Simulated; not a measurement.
Level of theory: DFT, PBEsol, scalar-relativistic, no spin polarisation; plane waves to 600 eV with PAW datasets, 8×8×8 k-mesh, Gaussian smearing of 0.05 eV; PAW files: the program's generated set soft_2.

A crystal of composition XSn, relaxed at this level of theory, gives this pattern between 10° and 80°.

Cu Kα1 powder pattern (kinematic, no thermal factors).
```csv
2θ (°),relative intensity
20.74,9
29.50,100
36.34,3
42.21,19
47.48,5
52.33,41
61.22,13
65.38,3
69.40,18
73.32,2
77.16,5
```

**Question.** Which lattice and cell does the pattern come from?

**Answer.** Cubic, space group Pm-3m (No. 221), a = 4.279 Å, b = 4.279 Å, c = 4.279 Å, α = 90.00°, β = 90.00°, γ = 90.00°. The line positions fix the lattice at most, not the space group, and lines under 1 % of the strongest aren't listed; this is the group of the computed cell.

A compound XSn has these computed properties.

- Band gap: zero (metallic)
- Density of states at the Fermi level: 0.74 states/(eV·atom)
- Formation energy from the elements (0 K, uncorrected): -0.41 eV/atom (from white tin)
- Bulk modulus (Birch–Murnaghan): 28 GPa

Sites: X on 1a, Sn on 1b.

**Question.** Which element is X?
A. Ac
B. Fr
C. Ra
D. Th

**Answer.** C. X is Ra, so the compound is RaSn.

The start was a prototype's sites filled with these elements, not a measured cell.

These numbers lack spin–orbit coupling.

Cost: 5 of the runs behind this (PBEsol single point; inputs of 2 atoms) took 1.5 to 4.3 s of wall time each (median 1.6 s), on 4 threads (processor not recorded). The program was a development build.
